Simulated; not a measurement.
A starting guess for Ba2YHO3:

```xyz
7
Lattice="-2.1900 2.1900 6.8500 2.1900 -2.1900 6.8500 2.1900 2.1900 -6.8500" Properties=species:S:1:pos:R:3 pbc="T T T"
Y      0.0000     0.0000     0.0000
O      0.0000     2.1900     0.0000
O      2.1900     0.0000     0.0000
O      0.0000     0.0000     2.2605
H      0.0000     0.0000    11.4395
Ba     0.0000     0.0000     4.8635
Ba     0.0000     0.0000     8.8365
```

Question: What pressure and largest force component does r²SCAN (plane waves, PAW) find here?

Answer: -0.7 GPa and 1.88 eV/Å.

Question: Cell and atoms are relaxed under the start's symmetry. What changes?

Answer: The volume shrinks by 0.6 % and the energy changes by -63 meV/atom; space group I4mm. Structure at the end of this relaxation, on an 8×8×8 k-mesh:
```xyz
7
Lattice="-2.1943 2.1943 6.7828 2.1943 -2.1943 6.7828 2.1943 2.1943 -6.7828" Properties=species:S:1:pos:R:3 pbc="T T T"
Y      0.0000     0.0000     0.1583
O      0.0000     2.1943    -0.1031
O      2.1943     0.0000    -0.1031
O      0.0000     0.0000     2.3376
H      0.0000     0.0000    11.2752
Ba     0.0000     0.0000     4.9303
Ba     0.0000     0.0000     8.6362
```

The start of the workflow was typed in or built on a structure type; neither database checked (COD, Materials Project) lists it. Whether it is the stable phase at ambient conditions was not checked. Symmetry was held in the r²SCAN relaxation; whether a distortion lowers the energy is not shown. No spin polarisation was allowed. Spin–orbit coupling is left out wherever it is not named.

Potentials: the earlier of the program's two PAW sets. The files were generated under PBE; for other functionals the program regenerates the frozen cores, and for LDA and PBEsol the local potential too.
